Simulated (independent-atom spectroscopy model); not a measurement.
Data sheet for Sm₃Rh from an independent-atom model

Density 8.059 g/cm³ (from a DFT-relaxed cell); formula mass 554 g/mol; mass fractions Sm 81.4 %, Rh 18.6 %.

**X-ray fluorescence.** Calculated with the Sherman equation for a thick sample under monochromatic light: primary fluorescence only, ideal detector. Only a fixed set of main lines is modelled (Kα, Kβ; from Sc Lℓ, Lη, Lα, Lβ1-4,6,15, Lγ1-3; from Gd Mα and Mβ, which are rough), and Siegbahn partners within 80 eV are merged at their weighted mean. Lines under 1 keV or 0.3 % are left out.

Conditions: 17.479 keV photons, incidence 30°, take-off 60° from the surface.

```tsv
energy (keV)	assignment	relative intensity	depth (μm)
2.696	Rh Lα1,2	1.0	0.74
2.834	Rh Lβ1	0.41	0.83
4.993	Sm Lℓ	3.2	2.2
5.589	Sm Lη	1.5	2.8
5.633	Sm Lα1,2	100.0	2.8
6.196	Sm Lβ4	13.2	3.4
6.206	Sm Lβ1	72.6	3.4
6.317	Sm Lβ3	19.9	3.5
6.370	Sm Lβ6	1.2	3.6
6.587	Sm Lβ2,15	22.3	3.8
7.183	Sm Lγ1	9.1	2.5
7.482	Sm Lγ2,3	5.0	2.2
```

The depth is the 1/e sampling depth of each line in this geometry.

**Electron mean free paths.** Computed with TPP-2M (inelastic) and free-atom Dirac partial waves (elastic, transport); the effective attenuation length for overlayers is L = λ(1 − 0.738 ω) with albedo ω = λ/(λ + λ_tr). The TPP-2M gap parameter is set to 0, which shortens the paths if the solid is an insulator. Both formulas are extrapolated above 2 keV.

TPP-2M valence count per formula unit: 36; free-electron plasmon energy 20.8 eV.

| energy (eV) | inelastic λ (nm) | elastic (nm) | transport (nm) | albedo | attenuation length (nm) |
| --- | --- | --- | --- | --- | --- |
| 200 | 0.636 | 0.405 | 1.75 | 0.266 | 0.511 |
| 209 | 0.651 | 0.415 | 1.77 | 0.269 | 0.521 |
| 300 | 0.798 | 0.501 | 1.88 | 0.298 | 0.622 |
| 700 | 1.41 | 0.753 | 3.22 | 0.304 | 1.09 |
| 1180 | 2.07 | 0.980 | 5.47 | 0.274 | 1.65 |
| 1200 | 2.10 | 0.988 | 5.58 | 0.273 | 1.67 |
| 3000 | 4.31 | 1.61 | 17.1 | 0.201 | 3.67 |
| 10000 | 11.7 | 3.27 | 94.3 | 0.110 | 10.7 |

**Electron-excited X-ray lines.** Calculated thin-foil intensities (RBEB ionisation, xraylib yields and rates) for an ideal detector. Only a fixed set of main lines is modelled (Kα, Kβ; from Sc Lℓ, Lη, Lα, Lβ1-4,6,15, Lγ1-3; from Gd Mα and Mβ, which are rough), and Siegbahn partners within 80 eV are merged at their weighted mean. Lines under 0.5 % are left out.

Conditions: 200 keV beam, spectrum up to 40 keV.

```tsv
energy (keV)	assignment	relative intensity
2.377	Rh Lℓ	1.4
2.696	Rh Lα1,2	37.2
2.834	Rh Lβ1	13.5
2.906	Rh Lβ3,4	3.1
3.001	Rh Lβ2,15	2.5
3.144	Rh Lγ1	0.92
3.364	Rh Lγ2,3	0.54
4.993	Sm Lℓ	4.1
5.589	Sm Lη	1.1
5.633	Sm Lα1,2	100.0
6.196	Sm Lβ4	6.6
6.206	Sm Lβ1	44.3
6.317	Sm Lβ3	9.7
6.370	Sm Lβ6	0.94
6.587	Sm Lβ2,15	16.7
7.183	Sm Lγ1	7.6
7.482	Sm Lγ2,3	3.9
20.074	Rh Kα2	4.8
20.216	Rh Kα1	9.1
22.715	Rh Kβ1,3	2.4
39.522	Sm Kα2	4.7
```

**Photoelectron survey.** Peak areas are calculated for a homogeneous solid (computed cross sections, dipole angular factors, TPP-2M paths, tabulated binding energies of the elements, no chemical shifts). The TPP-2M gap parameter is set to 0, which shortens the paths if the solid is an insulator. Listed are full shells bound by more than 14 eV, with kinetic energy above 150 eV and area above 1 % of the strongest (a doublet is listed only if both partners pass the cuts on binding and kinetic energy, and then whole if its stronger partner passes 1 %); Auger lines and the 2s levels of N, O and F are left out, and shallow levels are bands in real solids.

Conditions: photon energy 1253.6 eV, 45° between source and analyser.

```
binding energy (eV)  assignment  relative intensity
               21.3       Sm 5p                 7.6
               37.4       Sm 5s                 2.5
               47.3    Rh 4p3/2                 4.0
               50.5    Rh 4p1/2                 2.1
               81.4       Rh 4s                 1.8
              129.0       Sm 4d               100.0
              247.4    Sm 4p3/2                31.6
              265.6    Sm 4p1/2                14.0
              307.2    Rh 3d5/2                30.3
              311.9    Rh 3d3/2                20.7
              347.2       Sm 4s                10.9
              496.5    Rh 3p3/2                17.8
              521.3    Rh 3p1/2                 8.7
              628.1       Rh 3s                 5.3
```
